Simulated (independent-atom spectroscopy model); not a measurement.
Calculated thin-foil intensities (RBEB ionisation, xraylib yields and rates) for an ideal detector. Only a fixed set of main lines is modelled (Kα, Kβ; from Sc Lℓ, Lη, Lα, Lβ1-4,6,15, Lγ1-3; from Gd Mα and Mβ, which are rough), and Siegbahn partners within 80 eV are merged at their weighted mean. Lines under 0.5 % are left out. Conditions: 200 keV beam, spectrum up to 10 keV.

Question: Which composition gives this spectrum?

| energy (keV) | relative intensity |
| --- | --- |
| 0.811 | 2.0 |
| 0.929 | 32.6 |
| 0.949 | 8.4 |
| 1.022 | 1.6 |
| 1.291 | 43.6 |
| 1.328 | 16.5 |
| 2.905 | 3.7 |
| 3.112 | 1.1 |
| 3.286 | 100.0 |
| 3.487 | 39.2 |
| 3.559 | 10.1 |
| 3.608 | 0.74 |
| 3.714 | 11.0 |
| 3.922 | 4.4 |
| 4.160 | 1.9 |
| 5.743 | 2.7 |
| 6.491 | 63.2 |
| 6.534 | 0.75 |
| 7.204 | 5.3 |
| 7.248 | 27.9 |
| 7.370 | 7.4 |
| 7.374 | 0.63 |
| 7.636 | 10.7 |
| 8.041 | 31.1 |
| 8.426 | 4.9 |
| 8.737 | 3.1 |
| 8.905 | 4.2 |

In this model the signal per atom, relative to the largest, is 0.978 for the peak at 0.929, 0.949 for the peak at 6.491, 1.00 for the peak at 3.286.

A. DyIn₇Cu₅
B. Dy₂In₃Cu
C. DyInCu₄
D. DyIn₆Cu₆

Answer: B. Assignments: 0.811 Cu Lℓ, 0.929 Cu Lα1,2, 0.949 Cu Lβ1, 1.022 Cu Lβ3,4, 1.291 Dy Mα1,2, 1.328 Dy Mβ, 2.905 In Lℓ, 3.112 In Lη, 3.286 In Lα1,2, 3.487 In Lβ1, 3.559 In Lβ3,4, 3.608 In Lβ6, 3.714 In Lβ2,15, 3.922 In Lγ1, 4.160 In Lγ2,3, 5.743 Dy Lℓ, 6.491 Dy Lα1,2, 6.534 Dy Lη, 7.204 Dy Lβ4, 7.248 Dy Lβ1, 7.370 Dy Lβ3, 7.374 Dy Lβ6, 7.636 Dy Lβ2,15, 8.041 Cu Kα1,2, 8.426 Dy Lγ1, 8.737 Dy Lγ2,3, 8.905 Cu Kβ1,3. Intensity over signal per atom gives Cu 32.6/0.978 ≈ 33, Dy 63.2/0.949 ≈ 67, In 100.0/1.00 ≈ 100, in the ratio 1 : 2 : 3.
